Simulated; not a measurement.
A scan (energy against volume; even scaling of the relaxed cell, symmetry kept) gave these values. Method: PBE (plane waves to 420 eV, PAW, scalar-relativistic).

The bulk modulus at fixed cell shape B₀ (third-order Birch-Murnaghan fit) is 91.8 GPa. The pressure derivative B₀′ (fit) comes out as 4.4 and the equilibrium volume of the fit is 11.38 Å³/atom.

**Question.** Of these crystals, all scanned alike, which one is it?
(A) MgF₂ (rutile)
(B) MgH₂ (rutile)
(C) Te (trigonal-Te type, space group P3_121)
(D) NbAs (NbAs type, space group I4_1md)

**Answer.** A, MgF₂ (rutile). The others have, for the bulk modulus at fixed cell shape: NbAs 163 GPa, Te 23.3 GPa, MgH2 51.0 GPa

All were relaxed with their symmetry unable to fall. At this level the bands of NbAs touch or barely overlap. NbAs is run without spin polarisation. Relaxed NbAs has the space group of a phase filed in the COD or a table of measured cells, and wasn't matched to it further. Spin-orbit coupling is left out. With the shape held, the modulus is that of even scaling; a crystal free to change shape is softer.

(Under strain, the slope of the energy per volume gives the stress and its curvature an elastic modulus.)
